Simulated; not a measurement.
**PaB in the rocksalt structure**

Computed with an electronic-structure code (plane waves, PAW, 420 eV cutoff): PBE+U (U_eff = 2 eV on Pa 5f), scalar-relativistic, collinear spin, Γ-centred 10×10×10 mesh, 0.05 eV Gaussian smearing. The datasets are the program's generated set soft_2.

```cif
data_structure
_symmetry_space_group_name_H-M 'Fm-3m'
_symmetry_Int_Tables_number 225
_cell_length_a 5.2722
_cell_length_b 5.2722
_cell_length_c 5.2722
_cell_angle_alpha 90.000
_cell_angle_beta 90.000
_cell_angle_gamma 90.000
_cell_volume 146.54
loop_
_atom_site_label
_atom_site_type_symbol
_atom_site_symmetry_multiplicity
_atom_site_Wyckoff_symbol
_atom_site_fract_x
_atom_site_fract_y
_atom_site_fract_z
_atom_site_occupancy
Pa1 Pa 4 b 0.50000 0.00000 0.00000 1
B1 B 4 a 0.00000 0.00000 0.00000 1
```

This is a trial structure made by placing the elements on a prototype's sites, so it needn't be the stable form.

Magnetic state: non-magnetic, site spin moments none.

The pressure at this geometry is -0.9 GPa.

**Question.** Which orbitals carry the states at the Fermi level, and how many states are there?

**Answer.** Within 0.1 eV of it: Pa 5f 50 %, B 2p 25 %, Pa 6d 20 % (shares among the projected shells). The density of states at the Fermi level is about 2.2 states/eV per cell, averaged over 0.3 eV.

Density of states (tetrahedra, averaged over 0.3 eV; states/eV per cell of 2 atoms; energy in eV from the Fermi level; projections on Löwdin-orthogonalised atomic orbitals, summed over sites):

| E | total | Pa 5f up | Pa 5f down | B 2p | Pa 6d up | Pa 6d down |
| --- | --- | --- | --- | --- | --- | --- |
| -7.60 | 0.0 | 0.0 | 0.0 | 0.0 | 0.0 | 0.0 |
| -7.30 | 0.1 | 0.0 | 0.0 | 0.0 | 0.0 | 0.0 |
| -7.00 | 0.1 | 0.0 | 0.0 | 0.0 | 0.0 | 0.0 |
| -6.70 | 0.2 | 0.0 | 0.0 | 0.0 | 0.0 | 0.0 |
| -6.40 | 0.5 | 0.0 | 0.0 | 0.0 | 0.1 | 0.1 |
| -6.10 | 0.9 | 0.0 | 0.0 | 0.0 | 0.2 | 0.2 |
| -5.80 | 1.1 | 0.0 | 0.0 | 0.0 | 0.2 | 0.2 |
| -5.50 | 1.2 | 0.0 | 0.0 | 0.0 | 0.2 | 0.2 |
| -5.20 | 1.1 | 0.0 | 0.0 | 0.0 | 0.2 | 0.2 |
| -4.90 | 0.8 | 0.0 | 0.0 | 0.0 | 0.1 | 0.1 |
| -4.60 | 0.4 | 0.0 | 0.0 | 0.0 | 0.1 | 0.1 |
| -4.30 | 0.2 | 0.0 | 0.0 | 0.0 | 0.0 | 0.0 |
| -4.00 | 0.0 | 0.0 | 0.0 | 0.0 | 0.0 | 0.0 |
| -3.70 | 0.1 | 0.0 | 0.0 | 0.0 | 0.0 | 0.0 |
| -3.40 | 0.3 | 0.0 | 0.0 | 0.1 | 0.1 | 0.1 |
| -3.10 | 0.7 | 0.0 | 0.0 | 0.2 | 0.1 | 0.1 |
| -2.80 | 1.0 | 0.0 | 0.0 | 0.3 | 0.2 | 0.2 |
| -2.50 | 1.0 | 0.1 | 0.1 | 0.4 | 0.2 | 0.2 |
| -2.20 | 1.2 | 0.1 | 0.1 | 0.4 | 0.2 | 0.2 |
| -1.90 | 0.9 | 0.1 | 0.1 | 0.3 | 0.2 | 0.2 |
| -1.60 | 1.9 | 0.1 | 0.1 | 0.6 | 0.6 | 0.6 |
| -1.30 | 2.2 | 0.1 | 0.1 | 0.8 | 0.5 | 0.5 |
| -1.00 | 3.5 | 0.3 | 0.3 | 1.1 | 0.8 | 0.8 |
| -0.70 | 3.9 | 0.4 | 0.4 | 1.2 | 0.8 | 0.8 |
| -0.40 | 1.8 | 0.2 | 0.2 | 0.6 | 0.3 | 0.3 |
| -0.10 | 1.9 | 0.4 | 0.4 | 0.6 | 0.2 | 0.2 |
| 0.20 | 2.4 | 0.8 | 0.8 | 0.4 | 0.2 | 0.2 |
| 0.50 | 2.8 | 1.0 | 1.0 | 0.4 | 0.2 | 0.2 |
| 0.80 | 2.2 | 1.0 | 1.0 | 0.1 | 0.1 | 0.1 |
| 1.10 | 10.5 | 4.8 | 4.8 | 0.0 | 0.4 | 0.4 |
| 1.40 | 9.4 | 4.5 | 4.5 | 0.1 | 0.1 | 0.1 |
| 1.70 | 11.3 | 5.2 | 5.2 | 0.1 | 0.4 | 0.4 |
| 2.00 | 3.7 | 1.6 | 1.6 | 0.1 | 0.2 | 0.2 |
| 2.30 | 2.2 | 0.8 | 0.8 | 0.2 | 0.2 | 0.2 |
| 2.60 | 0.9 | 0.3 | 0.3 | 0.1 | 0.1 | 0.1 |
| 2.90 | 0.7 | 0.2 | 0.2 | 0.1 | 0.1 | 0.1 |
| 3.20 | 0.6 | 0.1 | 0.1 | 0.1 | 0.2 | 0.2 |
| 3.50 | 0.7 | 0.1 | 0.1 | 0.1 | 0.2 | 0.2 |
| 3.80 | 0.8 | 0.1 | 0.1 | 0.1 | 0.2 | 0.2 |
| 4.10 | 1.3 | 0.2 | 0.2 | 0.3 | 0.3 | 0.3 |
| 4.40 | 1.6 | 0.2 | 0.2 | 0.5 | 0.4 | 0.4 |
| 4.70 | 1.5 | 0.1 | 0.1 | 0.3 | 0.4 | 0.4 |
| 5.00 | 1.2 | 0.1 | 0.1 | 0.2 | 0.4 | 0.4 |

Spin–orbit coupling, which matters for such heavy elements, is left out.

Of two timed runs behind this (inputs of 2 atoms), the shorter took 8.1 s of wall time and the longer 18 s, on 2 threads (processor not recorded). For example: PBE+U single point, 8.1 s. The program was a development build.
